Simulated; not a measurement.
IrW:
```
IrW
1.0
    1.37756    -5.07012     0.00000
    1.37756     5.07012     0.00000
    0.00000     0.00000     4.29759
W Ir
2 2
Direct
  0.66360   0.33640   0.25000
  0.33640   0.66360   0.75000
  0.92475   0.07525   0.25000
  0.07525   0.92475   0.75000
```

Relaxed with PBEsol.

Which orbitals make up the states near the Fermi level at the PBEsol level (PAW)?

Within 0.5 eV of the Fermi level: W 5d 54 %, Ir 5d 34 %, outside the projected shells 7 %. Projections are on Löwdin-orthogonalised atomic valence shells; empty p or d shells of many metals are not among them.

Tabulate the density of states.

States/eV per cell of 4 atoms, in 0.25 eV bins, energy from the Fermi level.

| E (eV) | total | Ir 5d | W 5d | W 6s |
|---|---|---|---|---|
| -7.85 | 0.52 | 0.03 | 0.03 | 0.19 |
| -7.60 | 0.63 | 0.05 | 0.06 | 0.23 |
| -7.35 | 0.79 | 0.10 | 0.09 | 0.26 |
| -7.10 | 1.16 | 0.23 | 0.19 | 0.31 |
| -6.85 | 2.46 | 0.83 | 0.59 | 0.41 |
| -6.60 | 3.90 | 1.68 | 1.09 | 0.46 |
| -6.35 | 3.42 | 1.65 | 0.92 | 0.43 |
| -6.10 | 3.33 | 1.75 | 0.88 | 0.37 |
| -5.85 | 4.43 | 2.60 | 1.16 | 0.35 |
| -5.60 | 5.39 | 3.38 | 1.34 | 0.34 |
| -5.35 | 3.85 | 2.38 | 1.02 | 0.23 |
| -5.10 | 3.35 | 2.24 | 0.79 | 0.16 |
| -4.85 | 3.52 | 2.29 | 0.94 | 0.13 |
| -4.60 | 5.21 | 3.25 | 1.55 | 0.17 |
| -4.35 | 5.07 | 3.42 | 1.23 | 0.17 |
| -4.10 | 3.29 | 2.01 | 0.96 | 0.14 |
| -3.85 | 5.10 | 3.12 | 1.52 | 0.17 |
| -3.60 | 4.66 | 2.82 | 1.42 | 0.12 |
| -3.35 | 3.14 | 1.85 | 1.02 | 0.08 |
| -3.10 | 3.77 | 2.35 | 1.18 | 0.06 |
| -2.85 | 4.31 | 2.80 | 1.27 | 0.05 |
| -2.60 | 4.81 | 3.03 | 1.49 | 0.08 |
| -2.35 | 4.62 | 2.57 | 1.65 | 0.09 |
| -2.10 | 4.80 | 2.59 | 1.73 | 0.10 |
| -1.85 | 4.99 | 2.53 | 1.98 | 0.13 |
| -1.60 | 4.37 | 2.00 | 1.86 | 0.16 |
| -1.35 | 3.75 | 1.56 | 1.70 | 0.17 |
| -1.10 | 4.01 | 1.58 | 1.90 | 0.18 |
| -0.85 | 3.86 | 1.42 | 1.93 | 0.16 |
| -0.60 | 3.98 | 1.49 | 1.99 | 0.15 |
| -0.35 | 3.68 | 1.30 | 1.94 | 0.11 |
| -0.10 | 3.95 | 1.28 | 2.18 | 0.10 |
| 0.15 | 3.32 | 1.12 | 1.82 | 0.07 |
| 0.40 | 2.52 | 0.87 | 1.42 | 0.05 |
| 0.65 | 2.12 | 0.75 | 1.19 | 0.04 |
| 0.90 | 1.83 | 0.60 | 1.08 | 0.04 |
| 1.15 | 1.84 | 0.61 | 1.11 | 0.03 |
| 1.40 | 2.14 | 0.67 | 1.35 | 0.04 |
| 1.65 | 2.82 | 0.95 | 1.72 | 0.04 |
| 1.90 | 3.08 | 1.09 | 1.81 | 0.05 |
| 2.15 | 3.42 | 1.16 | 2.05 | 0.06 |
| 2.40 | 4.30 | 1.31 | 2.69 | 0.08 |
| 2.65 | 3.94 | 1.09 | 2.54 | 0.10 |
| 2.90 | 3.97 | 1.00 | 2.63 | 0.13 |
| 3.15 | 4.39 | 1.11 | 2.89 | 0.17 |

Space group Cmcm. The start of the workflow was typed in or built on a structure type; neither database checked (COD, Materials Project) lists it. COD files the formula under space group No. 51. Whether it is the stable phase at ambient conditions was not checked. The PBEsol relaxation kept the symmetry of its start; its stability against distortions is not shown here. No spin polarisation was allowed. Spin–orbit coupling is left out wherever it is not named.

Potentials: the earlier of the program's two PAW sets. The files were generated under PBE; for other functionals the program regenerates the frozen cores, and for LDA and PBEsol the local potential too.
